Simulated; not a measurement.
GeSbTe$_{3}$:
```cif
data_GeSbTe3
_chemical_formula_sum 'Ge1 Sb1 Te3'
_space_group_name_H-M_alt 'P 1'
_space_group_IT_number 1
_cell_length_a 10.27234
_cell_length_b 10.27234
_cell_length_c 10.27234
_cell_angle_alpha 22.950
_cell_angle_beta 22.950
_cell_angle_gamma 22.950
loop_
_space_group_symop_operation_xyz
  'x, y, z'
loop_
_atom_site_label
_atom_site_type_symbol
_atom_site_fract_x
_atom_site_fract_y
_atom_site_fract_z
_atom_site_occupancy
Ge1 Ge 0.59908 0.59908 0.59908 1
Sb1 Sb 0.39688 0.39688 0.39688 1
Te1 Te 0.99767 0.99767 0.99767 1
Te2 Te 0.79159 0.79159 0.79159 1
Te3 Te 0.21477 0.21477 0.21477 1
```

This is the PBE+D3(BJ)-relaxed structure.

Q: All from the unnamed program at the PBE+D3(BJ) level (PAW), unless another level is named. Predict the electronic character.

A: metallic (no gap).

Q: Give the density of states at the Fermi level.

A: 0.56 states/eV per atom (mean over ±0.08 eV).

Q: What about the formation energy from the elements (no fitted shifts)?

A: -0.083 eV/atom.

Space group R3m. The workflow started from a Materials Project entry (that database holds measured and hypothetical structures alike); the Crystallography Open Database copy checked does not list it. Whether it is the stable phase at ambient conditions was not checked. The PBE+D3(BJ) relaxation kept the symmetry of its start; its stability against distortions is not shown here. With an odd number of electrons in the cell and no spin polarisation, the count alone makes it a metal. The references are the lowest solids computed at this level, not always the standard phases. Spin–orbit coupling is left out wherever it is not named.

Potentials: the later of the program's two PAW sets.
